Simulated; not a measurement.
Input file for the unnamed code:

Unnamed-code input:
```yaml
crystal:
  lattice:
    - [2.2175510794, 0.0, 0.0]
    - [-1.1087755397, 1.9204555689, 0.0]
    - [0.0, 0.0, 3.4910446764]
  atoms:
    - { symbol: Be, position: [0.3333333333, 0.6666666667, 0.75] }
    - { symbol: Be, position: [0.6666666667, 0.3333333333, 0.25] }
kpoints:
  mp_grid: { grid: [21, 21, 12] }
basis: { xc_grid: 2 }
hamiltonian:
  xc: pbe
  dispersion: d3bj
  pseudopotentials: { kind: paw }
scf:
  occupations: { method: gaussian, width: 0.1 }
relax:
  f_tol: 0.002
  max_steps: 60
  cell: { stress_tol: 0.03 }
output: { eigenvalues: true }
```

Output (shortened):

```
Relaxation: its limit of steps is 60 (relax.max_steps)
Pseudopotentials: kind: paw
Pseudopotential: Be, paw, valence charge 2
Functional definition: PBE
Crystal: 2 atoms, lattice volume = 14.867 Å³
Basis set: ecut = 420 eV, 299 PW (Γ), exchange–correlation on 30×30×48 points (8 copies of the dense FFT grid, shifted against one another)
Bands: 6, of which v1, the nominal top of the filled ones, is band 2 counted from 1 (1 counted from 0)
Symmetry: 24 space group operations
Space group: P63/mmc (ITA 194), of the structure as read, at distance tolerance 2.5e-5 Å
k-points: 336 of 5292
Initial wavefunctions: pseudopotential atomic-orbital guess
Eigensolver: davidson
Functional: x = pbe(κ = 0.804, μ = 0.2195149727645171), c = pbe(β = 0.06672455060314922)
SCF iter   1: F=—  HF=-186.257635 eV  |F-HF|=—  |Δ(HF+E_count)|=         —  Δρ=1.51e-3  dr2=2.27e-4  ethr=1.77e-3  ⟨swp⟩=5.4  Hψ=17469  notcnv=0
all-band conjugate gradients solve this SCF's bands
preconditioner: auto → none
SCF iter   2: F=—  HF=-186.257678 eV  |F-HF|=—  |Δ(HF+E_count)|=   4.27e-5  Δρ=9.36e-4  dr2=8.98e-5  ethr=5.67e-6  ⟨swp⟩=1.2  Hψ=4798  notcnv=0
SCF iter   3: F=—  HF=-186.257644 eV  |F-HF|=—  |Δ(HF+E_count)|=   3.33e-5  Δρ=2.92e-5  dr2=7.05e-8  ethr=2.24e-6  ⟨swp⟩=1.0  Hψ=2014  notcnv=0
iter 4 did not close the SCF: its close was put off for the readings that it lacked (scf_convergence_deferred on its scf_iter line)
SCF iter   4: F=-186.257644 eV  HF=-186.257644 eV  |F-HF|=7.66e-10  |Δ(HF+E_count)|=   3.91e-7  Δρ=5.16e-6  dr2=3.12e-9  ethr=1.76e-9  ⟨swp⟩=2.2  Hψ=2646  notcnv=0
iter 5 did not close the SCF: its close was put off for the readings that it lacked (scf_convergence_deferred on its scf_iter line)
SCF iter   5: F=-186.257644 eV  HF=-186.257644 eV  |F-HF|=8.53e-13  |Δ(HF+E_count)|=  6.79e-10  Δρ=4.37e-7  dr2=1.48e-11  ethr=7.81e-11  ⟨swp⟩=1.0  Hψ=2015  notcnv=0
SCF iter   6: F=-186.257644 eV  HF=-186.257644 eV  |F-HF|=1.14e-13  |Δ(HF+E_count)|=  2.73e-12  Δρ=3.38e-8  dr2=1.07e-13  ethr=1.00e-12  ⟨swp⟩=1.0  Hψ=5085  notcnv=0
SCF 1 converged in 6 iterations: F = -186.257644 eV  dr2 = 1.07e-13
relax step   1: F+E_penalty+E_count = -186.25764381 eV  Δ(F+E_penalty+E_count) = +0.000e0 eV  max|allowed force component| = 1.295e-16 eV/Å  Δτ_max = 0.0000 Å  P = -0.019 GPa  Ω = 14.867 Å³  (6 SCF iters, dr2 threshold 1.00e-7 eV, accepted)
density extrapolation: transplant  |δρ|_rms = 1.434e-2 e/Å³  SAD shift = 1.910e-4 e/Å³
Crystal: 2 atoms, lattice volume = 14.863 Å³
Initial density: handed on by an earlier stage of this run
Initial wavefunctions: those handed on with the density
iter 1 solved again at ethr=2.02e-7 eV; its pass at ethr=3.10e-3 eV (dr2=8.08e-6 eV) is discarded
SCF iter   1: F=—  HF=-186.257842 eV  |F-HF|=—  |Δ(HF+E_count)|=         —  Δρ=2.79e-4  dr2=8.02e-6  ethr=2.02e-7  ⟨swp⟩=2.3  Hψ=19229  notcnv=0
preconditioner: auto → none
SCF iter   2: F=—  HF=-186.257846 eV  |F-HF|=—  |Δ(HF+E_count)|=   4.09e-6  Δρ=1.30e-4  dr2=1.71e-6  ethr=2.00e-7  ⟨swp⟩=1.0  Hψ=2016  notcnv=0
SCF iter   3: F=-186.257846 eV  HF=-186.257846 eV  |F-HF|=3.67e-10  |Δ(HF+E_count)|=   2.12e-7  Δρ=4.73e-6  dr2=1.70e-9  ethr=5.00e-9  ⟨swp⟩=2.2  Hψ=5803  notcnv=0
SCF 2 converged in 3 iterations: F = -186.257846 eV  dr2 = 1.70e-9
relax step   2: F+E_penalty+E_count = -186.25784551 eV  Δ(F+E_penalty+E_count) = -2.017e-4 eV  max|allowed force component| = 1.480e-16 eV/Å  Δτ_max = 0.0000 Å  P = -0.024 GPa  Ω = 14.863 Å³  energy of the carried Pulay correction = +3.605e-6 eV  (3 SCF iters, dr2 threshold 2.00e-7 eV, accepted)
density extrapolation: transplant  |δρ|_rms = 1.423e-2 e/Å³  SAD shift = 4.944e-5 e/Å³
Crystal: 2 atoms, lattice volume = 14.861 Å³
iter 1 solved again at ethr=6.01e-9 eV; its pass at ethr=3.10e-3 eV (dr2=2.40e-7 eV) is discarded
SCF iter   1: F=—  HF=-186.257844 eV  |F-HF|=—  |Δ(HF+E_count)|=         —  Δρ=4.95e-5  dr2=2.40e-7  ethr=6.01e-9  ⟨swp⟩=2.1  Hψ=19026  notcnv=0
preconditioner: auto → none
SCF iter   2: F=—  HF=-186.257850 eV  |F-HF|=—  |Δ(HF+E_count)|=   6.09e-6  Δρ=2.04e-5  dr2=4.12e-8  ethr=6.01e-9  ⟨swp⟩=2.0  Hψ=2606  notcnv=0
SCF iter   3: F=-186.257850 eV  HF=-186.257850 eV  |F-HF|=3.91e-11  |Δ(HF+E_count)|=   4.69e-9  Δρ=2.41e-6  dr2=4.90e-10  ethr=8.36e-10  ⟨swp⟩=3.0  Hψ=4377  notcnv=0
SCF 3 converged in 3 iterations: F = -186.257850 eV  dr2 = 4.90e-10
relax step   3: F+E_penalty+E_count = -186.25785008 eV  Δ(F+E_penalty+E_count) = -4.571e-6 eV  max|allowed force component| = 1.295e-16 eV/Å  Δτ_max = 0.0000 Å  P = -0.010 GPa  Ω = 14.861 Å³  energy of the carried Pulay correction = +4.605e-6 eV  (3 SCF iters, dr2 threshold 3.35e-8 eV, accepted)
Crystal: 2 atoms, lattice volume = 14.861 Å³
Initial wavefunctions: pseudopotential atomic-orbital guess (no wavefunctions were taken with the density)
iter 1 solved again at ethr=1.08e-9 eV; its pass at ethr=3.10e-3 eV (dr2=4.31e-8 eV) is discarded
SCF iter   1: F=—  HF=-186.257840 eV  |F-HF|=—  |Δ(HF+E_count)|=         —  Δρ=7.32e-6  dr2=3.29e-9  ethr=1.08e-9  ⟨swp⟩=3.1  Hψ=23689  notcnv=0
preconditioner: auto → none
SCF iter   2: F=—  HF=-186.257846 eV  |F-HF|=—  |Δ(HF+E_count)|=   6.06e-6  Δρ=1.65e-6  dr2=6.14e-11  ethr=8.23e-11  ⟨swp⟩=2.0  Hψ=2698  notcnv=0
SCF iter   3: F=—  HF=-186.257846 eV  |F-HF|=—  |Δ(HF+E_count)|=  1.56e-10  Δρ=9.06e-7  dr2=1.75e-11  ethr=1.00e-12  ⟨swp⟩=4.2  Hψ=5606  notcnv=0
SCF iter   4: F=-186.257846 eV  HF=-186.257846 eV  |F-HF|=2.84e-14  |Δ(HF+E_count)|=  6.97e-11  Δρ=2.89e-8  dr2=7.30e-14  ethr=1.00e-12  ⟨swp⟩=4.0  Hψ=5061  notcnv=0
SCF 4 converged in 4 iterations: F = -186.257846 eV  dr2 = 7.30e-14
relax step   4: F+E_penalty+E_count = -186.25784613 eV  Δ(F+E_penalty+E_count) = +3.945e-6 eV  max|allowed force component| = 1.295e-16 eV/Å  Δτ_max = 0.0000 Å  P = -0.010 GPa  Ω = 14.861 Å³  stress off target by 1.05e-2 GPa  SCF on the basis re-selected at this cell (its energy is not comparable with the rows above)  (4 SCF iters)
basis re-selected at this cell: Δ(F+E_penalty+E_count) = +3.945e-6 eV, ΔP =  0.000 GPa vs the last step
the relaxation is at rest under the 24 symmetry operations that the run kept from its start: a minimum is not shown …
SCF converged after 4 iterations
Stability not checked (too_few_readings)
Free energy (F): -186.257846 eV
Harris-Foulkes:  -186.257846 eV  (|F-HF|=2.84e-14)
Internal energy: -186.256438 eV  (E = F + TS)
E sigma→0 (E₀):  -186.257142 eV
Entropy (-TS):   -0.001408 eV (-0.704 meV/atom)
Fermi energy:    8.761724 eV
--- Per-component energies (eV) ---
  E_band       = 13.902941
  E_kinetic    = 43.784584
  E_local      = 6.183295  (includes V_loc(G=0)·N_el)
  E_nonlocal   = 9.163238
  E_hartree    = 0.086979
  E_xc         = -40.212919
  E_vxc        = -42.448848  (∫ρ·V_xc dr)
  E_paw        = -119.267409  (= ΣΔE_a)
  E_vpaw       = -2.953286  (= ΣTr[D̂ρ^β])
  E_aug_tail   = -0.000001  (compensation charges beyond the density's cutoff)
  E_ewald      = -85.236687
  E_disp       = -0.757518  (pairwise vdW)
  E_smearing   = -0.001408  (= −TS)
  E_closure    = 0.000000  (closes the sum)
  Σ components = -186.257846   (vs F -186.257846, Δ=0.00e0)
  [band-id]    e_kinetic+e_local+e_nonlocal+2·e_hartree+e_vxc+e_vpaw+e_augmentation_tail = 13.902941   (vs E_band 13.902941, Δ=-4.91e-9)
--- Forces (eV/Å), atoms counted from 1 ---
  atom   1  Be     0.00000000     0.00000000     0.00000000
  atom   2  Be     0.00000000     0.00000000     0.00000000
  max |Σ_I F_I| component: 3.70e-17 eV/Å
--- Stress (GPa, compression-positive) ---
       -0.009693       0.000000       0.000000
        0.000000      -0.009693       0.000000
        0.000000       0.000000      -0.010456
  P = ⅓ Tr σ = -0.0099 GPa (-0.099 kbar)
  The stress holds the Pulay correction. Without it, at fixed plane waves, as pw.x and ABINIT print it: P = -0.0553 GPa
  The stress includes an estimate of the error left by incomplete SCF convergence (largest component  0.0000 GPa; it does not cover the PAW one-centre terms).
--- Band table (eV; the first three rows and the last of 336) ---
  k-point 0: bands = ["-2.9753", "4.0102", "9.9783", "25.5846", "25.5846", "28.5435"]
  k-point 1: bands = ["-2.9141", "3.6545", "10.4805", "25.6419", "25.6419", "28.5259"]
  k-point 2: bands = ["-2.7304", "2.8284", "11.7444", "25.8114", "25.8114", "28.4599"]
  k-point 335: bands = ["7.5347", "7.5347", "9.0563", "9.0563", "15.5460", "15.5460"]
  band table: 6 of 6 bands, residual norms ≤ 1.0e-3 eV
--- Relaxed structure (3 steps of the walk, 3 accepted, 1 SCFs on fresh bases) ---
  F+E_penalty+E_count = -186.25784613 eV   max|allowed force component| = 1.295e-16 eV/Å   (the final SCF, on the basis selected at the relaxed cell)
to start a new deck from the relaxed geometry:
  cell:  # Å, volume = 14.8609 Å³
    - [2.2142798418194074, 0.0, 0.0]
    - [-1.1071399209097037, 1.9176225941033949, 0.0]
    - [0.0, 0.0, 3.4998620458497873]
  atoms:
    - { symbol: Be, position: [0.33333333333333337, 0.6666666666666667, 0.75] }
    - { symbol: Be, position: [0.6666666666666667, 0.33333333333333337, 0.25] }
```

Cost: about 12 core-seconds (a rough figure) on shared cores.

Space group P6_3/mmc (hcp (Mg type)). Symmetry was held in the PBE+D3(BJ) relaxation. The pairwise dispersion correction was not fitted to metals.

Potentials: the later of the program's two PAW sets.

The unnamed code is a plane-wave DFT program.
